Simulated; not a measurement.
Input:

Input:
```yaml
crystal:
  lattice:
    - [0.0, 3.9755302703, 3.9755302703]
    - [3.9755302703, 0.0, 3.9755302703]
    - [3.9755302703, 3.9755302703, 0.0]
  atoms:
    - { symbol: K, position: [0.75, 0.75, 0.75] }
    - { symbol: K, position: [0.25, 0.25, 0.25] }
    - { symbol: Li, position: [0.5, 0.5, 0.5] }
    - { symbol: Ga, position: [0.0, 0.0, 0.0] }
    - { symbol: F, position: [0.7601331058, 0.2398668942, 0.2398668942] }
    - { symbol: F, position: [0.2398668942, 0.7601331058, 0.7601331058] }
    - { symbol: F, position: [0.2398668942, 0.7601331058, 0.2398668942] }
    - { symbol: F, position: [0.7601331058, 0.2398668942, 0.7601331058] }
    - { symbol: F, position: [0.2398668942, 0.2398668942, 0.7601331058] }
    - { symbol: F, position: [0.7601331058, 0.7601331058, 0.2398668942] }
kpoints:
  mp_grid: { grid: [6, 6, 6] }
basis: { xc_grid: 2 }
hamiltonian:
  xc: pbesol
  pseudopotentials: { kind: paw }
scf:
  occupations: { method: gaussian, width: 0.01 }
relax:
  f_tol: 0.002
  max_steps: 60
  cell: { stress_tol: 0.015 }
output: { eigenvalues: true }
```

Output (shortened):

```
Pseudopotential: K, paw, valence charge 9
Pseudopotential: Li, paw, valence charge 3
Pseudopotential: Ga, paw, valence charge 13
Pseudopotential: F, paw, valence charge 7
Functional definition: PBEsol
Crystal: 10 atoms, lattice volume = 125.665 Å³
Basis set: ecut = 420 eV, 2445 PW (Γ), exchange–correlation on 80×80×80 points (8 copies of the dense FFT grid, shifted against one another)
Bands: 48, of which v1, the nominal top of the filled ones, is band 38 counted from 1 (37 counted from 0)
Symmetry: 48 space group operations
Space group: Fm-3m (ITA 225), of the structure as read, at distance tolerance 5.0e-5 Å
k-points: 16 of 216
SCF iter   1: F=—  HF=-11792.875860 eV  |F-HF|=—  |Δ(HF+E_count)|=         —  Δρ=1.39e-2  dr2=1.52e-1  ethr=1.77e-3  ⟨swp⟩=7.5  Hψ=3570  notcnv=0  defer=8
preconditioner: auto → Resta (q_TF=auto, 2.509 Å⁻¹)
SCF iter   2: F=—  HF=-11792.829040 eV  |F-HF|=—  |Δ(HF+E_count)|=   4.68e-2  Δρ=2.41e-3  dr2=3.09e-3  ethr=2.01e-4  ⟨swp⟩=2.2  Hψ=1508  notcnv=0  defer=54
SCF iter   3: F=—  HF=-11792.828420 eV  |F-HF|=—  |Δ(HF+E_count)|=   6.19e-4  Δρ=9.24e-4  dr2=7.99e-4  ethr=4.06e-6  ⟨swp⟩=2.2  Hψ=1288  notcnv=0  defer=54
SCF iter   4: F=—  HF=-11792.828457 eV  |F-HF|=—  |Δ(HF+E_count)|=   3.61e-5  Δρ=3.51e-4  dr2=9.37e-5  ethr=1.05e-6  ⟨swp⟩=2.0  Hψ=1428  notcnv=0  defer=54
SCF iter   5: F=—  HF=-11792.828457 eV  |F-HF|=—  |Δ(HF+E_count)|=   4.86e-7  Δρ=9.32e-5  dr2=8.01e-6  ethr=1.23e-7  ⟨swp⟩=2.4  Hψ=1247  notcnv=0  defer=54
SCF iter   6: F=—  HF=-11792.828467 eV  |F-HF|=—  |Δ(HF+E_count)|=   1.02e-5  Δρ=1.59e-5  dr2=3.82e-7  ethr=1.05e-8  ⟨swp⟩=2.1  Hψ=1085  notcnv=0  defer=54
SCF iter   7: F=-11792.828468 eV  HF=-11792.828468 eV  |F-HF|=4.40e-9  |Δ(HF+E_count)|=   6.11e-7  Δρ=3.08e-6  dr2=1.33e-8  ethr=1.32e-10  ⟨swp⟩=10.2  Hψ=3465  notcnv=0
SCF 1 converged in 7 iterations: F = -11792.828468 eV  dr2 = 1.33e-8
relax step   1: F+E_penalty+E_count = -11792.82846776 eV  Δ(F+E_penalty+E_count) = +0.000e0 eV  max|allowed force component| = 3.925e-5 eV/Å  Δτ_max = 0.0000 Å  P = -0.024 GPa  Ω = 125.665 Å³  (7 SCF iters, dr2 threshold 1.00e-7 eV, accepted)
Crystal: 10 atoms, lattice volume = 125.632 Å³
iter 1 solved again at ethr=7.68e-10 eV; its pass at ethr=3.10e-3 eV (dr2=5.84e-7 eV) is discarded
SCF iter   1: F=—  HF=-11792.828582 eV  |F-HF|=—  |Δ(HF+E_count)|=         —  Δρ=3.03e-5  dr2=7.27e-7  ethr=7.68e-10  ⟨swp⟩=2.3  Hψ=2860  notcnv=0
preconditioner: auto → Resta (q_TF=auto, 2.509 Å⁻¹)
SCF iter   2: F=—  HF=-11792.828603 eV  |F-HF|=—  |Δ(HF+E_count)|=   2.10e-5  Δρ=1.45e-5  dr2=1.21e-7  ethr=7.68e-10  ⟨swp⟩=2.0  Hψ=1353  notcnv=0
SCF iter   3: F=—  HF=-11792.828603 eV  |F-HF|=—  |Δ(HF+E_count)|=   4.55e-8  Δρ=5.68e-6  dr2=3.09e-8  ethr=1.59e-10  ⟨swp⟩=3.0  Hψ=1454  notcnv=0
SCF iter   4: F=—  HF=-11792.828603 eV  |F-HF|=—  |Δ(HF+E_count)|=   9.72e-9  Δρ=1.39e-6  dr2=1.94e-9  ethr=4.06e-11  ⟨swp⟩=2.0  Hψ=1128  notcnv=0
SCF iter   5: F=-11792.828603 eV  HF=-11792.828603 eV  |F-HF|=1.46e-10  |Δ(HF+E_count)|=  3.33e-10  Δρ=4.45e-7  dr2=1.53e-10  ethr=1.96e-12  ⟨swp⟩=4.2  Hψ=2327  notcnv=0
SCF 2 converged in 5 iterations: F = -11792.828603 eV  dr2 = 1.53e-10
relax step   2: F+E_penalty+E_count = -11792.82860252 eV  Δ(F+E_penalty+E_count) = -1.348e-4 eV  max|allowed force component| = 1.363e-4 eV/Å  Δτ_max = 0.0001 Å  P = -0.009 GPa  Ω = 125.632 Å³  energy of the carried Pulay correction = +1.313e-4 eV  (5 SCF …
Crystal: 10 atoms, lattice volume = 125.632 Å³
iter 1 solved again at ethr=4.27e-8 eV; its pass at ethr=3.10e-3 eV (dr2=3.25e-5 eV) is discarded
SCF iter   1: F=—  HF=-11792.828219 eV  |F-HF|=—  |Δ(HF+E_count)|=         —  Δρ=7.49e-6  dr2=1.02e-8  ethr=4.27e-8  ⟨swp⟩=4.7  Hψ=5543  notcnv=0
preconditioner: auto → Resta (q_TF=auto, 2.509 Å⁻¹)
SCF iter   2: F=—  HF=-11792.828244 eV  |F-HF|=—  |Δ(HF+E_count)|=   2.52e-5  Δρ=3.62e-6  dr2=2.88e-9  ethr=1.34e-11  ⟨swp⟩=2.9  Hψ=1499  notcnv=0
SCF iter   3: F=—  HF=-11792.828244 eV  |F-HF|=—  |Δ(HF+E_count)|=   2.52e-9  Δρ=1.27e-6  dr2=3.48e-10  ethr=3.79e-12  ⟨swp⟩=2.0  Hψ=1224  notcnv=0
SCF iter   4: F=—  HF=-11792.828244 eV  |F-HF|=—  |Δ(HF+E_count)|=  4.55e-10  Δρ=2.18e-7  dr2=2.26e-11  ethr=1.00e-12  ⟨swp⟩=2.0  Hψ=1151  notcnv=0
SCF iter   5: F=-11792.828244 eV  HF=-11792.828244 eV  |F-HF|=0.00e0  |Δ(HF+E_count)|=  2.18e-11  Δρ=4.84e-8  dr2=2.17e-12  ethr=1.00e-12  ⟨swp⟩=5.9  Hψ=3215  notcnv=0
SCF 3 converged in 5 iterations: F = -11792.828244 eV  dr2 = 2.17e-12
relax step   3: F+E_penalty+E_count = -11792.82824412 eV  Δ(F+E_penalty+E_count) = +3.584e-4 eV  max|allowed force component| = 1.464e-4 eV/Å  Δτ_max = 0.0000 Å  P = -0.011 GPa  Ω = 125.632 Å³  stress off target by 1.08e-2 GPa  SCF on the basis re-selected at …
basis re-selected at this cell: Δ(F+E_penalty+E_count) = +3.584e-4 eV, ΔP = -0.002 GPa vs the last step
the relaxation is at rest under the 48 symmetry operations that the run kept from its start: a minimum is not shown …
SCF converged after 5 iterations
Stability not checked: this state was not tested for a lower state beside it, because too few of the mixer's solves of this state at the end of the SCF gave a …
Free energy (F): -11792.828244 eV
Harris-Foulkes:  -11792.828244 eV  (|F-HF|=0.00e0)
Internal energy: -11792.828244 eV  (E = F + TS)
E sigma→0 (E₀):  -11792.828244 eV
Fermi energy:    5.548005 eV
--- Per-component energies (eV) ---
  E_band       = -507.971946
  E_kinetic    = 1886.266186
  E_local      = -6779.337954  (includes V_loc(G=0)·N_el)
  E_nonlocal   = 873.998107
  E_hartree    = 2709.243321
  E_xc         = -817.984421
  E_vxc        = -1008.466108  (∫ρ·V_xc dr)
  E_paw        = -4667.832613  (= ΣΔE_a)
  E_vpaw       = -898.930900  (= ΣTr[D̂ρ^β])
  E_aug_tail   = 0.012129  (compensation charges beyond the density's cutoff)
  E_ewald      = -4998.526405
  E_core_change = 1.333404  (= ΣΔE_core)
  E_smearing   =  0.000000  (= −TS)
  E_closure    = 0.000000  (closes the sum)
  Σ components = -11792.828244   (vs F -11792.828244, Δ=0.00e0)
  [band-id]    e_kinetic+e_local+e_nonlocal+2·e_hartree+e_vxc+e_vpaw+e_augmentation_tail = -507.971898   (vs E_band -507.971946, Δ=4.86e-5)
--- Forces (eV/Å), atoms counted from 1 ---
  atom   1  K      0.00000000     0.00000000     0.00000000
  atom   2  K      0.00000000     0.00000000     0.00000000
  atom   3  Li     0.00000000     0.00000000     0.00000000
  atom   4  Ga     0.00000000     0.00000000     0.00000000
  atom   5  F      0.00014637     0.00000000     0.00000000
  atom   6  F     -0.00014637     0.00000000     0.00000000
  atom   7  F      0.00000000     0.00014637     0.00000000
  atom   8  F      0.00000000    -0.00014637     0.00000000
  atom   9  F      0.00000000     0.00000000     0.00014637
  atom  10  F      0.00000000     0.00000000    -0.00014637
  max |Σ_I F_I| component: 1.14e-18 eV/Å
--- Stress (GPa, compression-positive) ---
       -0.010831       0.000000       0.000000
        0.000000      -0.010831       0.000000
        0.000000       0.000000      -0.010831
  P = ⅓ Tr σ = -0.0108 GPa (-0.108 kbar)
--- Band table (eV; the first three rows and the last of 16) ---
  k-point 0: bands = ["-38.2795", "-22.9521", "-22.8818", "-17.9820", "-17.3731", "-17.3731", "-17.3731", "-17.2277", "-17.2277", "-8.6559", "-8.6559", "-8.6559", "-8.5630", "-8.5630", "-6.6867", "-6.6867", "-6.6867", "-6.5181", "-6.5181", "-6.5181", …
  k-point 1: bands = ["-38.2795", "-22.9457", "-22.8849", "-17.9691", "-17.4034", "-17.3642", "-17.3642", "-17.2383", "-17.2383", "-8.6542", "-8.6542", "-8.6517", "-8.5682", "-8.5682", "-6.6655", "-6.6655", "-6.6417", "-6.5173", "-6.5173", "-6.4895", …
  k-point 2: bands = ["-38.2795", "-22.9295", "-22.8945", "-17.9381", "-17.4693", "-17.3395", "-17.3395", "-17.2667", "-17.2667", "-8.6509", "-8.6509", "-8.6438", "-8.5782", "-8.5782", "-6.6137", "-6.6137", "-6.5378", "-6.5253", "-6.5253", "-6.4427", …
  k-point 15: bands = ["-38.2795", "-22.9136", "-22.9023", "-17.8940", "-17.4671", "-17.3877", "-17.3764", "-17.3043", "-17.2407", "-8.6435", "-8.6430", "-8.6418", "-8.6010", "-8.5722", "-6.5694", "-6.5577", "-6.5178", "-6.4830", "-6.4341", "-6.4125", …
--- Relaxed structure (2 steps of the walk, 2 accepted, 1 SCFs on fresh bases) ---
  F+E_penalty+E_count = -11792.82824412 eV   max|allowed force component| = 1.464e-4 eV/Å   (the final SCF, on the basis selected at the relaxed cell)
  cell:  # Å, volume = 125.6321 Å³
    - [0.0, 3.975180781622133, 3.975180781622133]
    - [3.975180781622133, 0.0, 3.975180781622133]
    - [3.975180781622133, 3.975180781622133, 0.0]
  atoms:
    - { symbol: K, position: [0.75, 0.75, 0.75] }
    - { symbol: K, position: [0.24999999999999997, 0.24999999999999997, 0.24999999999999997] }
    - { symbol: Li, position: [0.49999999999999994, 0.49999999999999994, 0.49999999999999994] }
    - { symbol: Ga, position: [0.0, 0.0, 0.0] }
    - { symbol: F, position: [0.7601196369676734, 0.23988036303232663, 0.23988036303232663] }
    - { symbol: F, position: [0.23988036303232652, 0.7601196369676735, 0.7601196369676735] }
    - { symbol: F, position: [0.23988036303232663, 0.7601196369676734, 0.23988036303232663] }
    - { symbol: F, position: [0.7601196369676735, 0.23988036303232652, 0.7601196369676735] }
    - { symbol: F, position: [0.23988036303232663, 0.23988036303232663, 0.7601196369676734] }
    - { symbol: F, position: [0.7601196369676735, 0.7601196369676735, 0.23988036303232652] }
```

Cost: about 18 core-seconds (a rough figure) on shared cores.

The workflow started from a Materials Project entry (that database holds measured and hypothetical structures alike); the Crystallography Open Database copy checked does not list it. Its standing as an ambient phase is unchecked. The PBEsol relaxation kept the symmetry of its start; whether a distortion lowers the energy is not shown. Spin–orbit coupling is left out wherever it is not named.

Potentials: the later of the program's two PAW sets.

The program is a plane-wave DFT code.
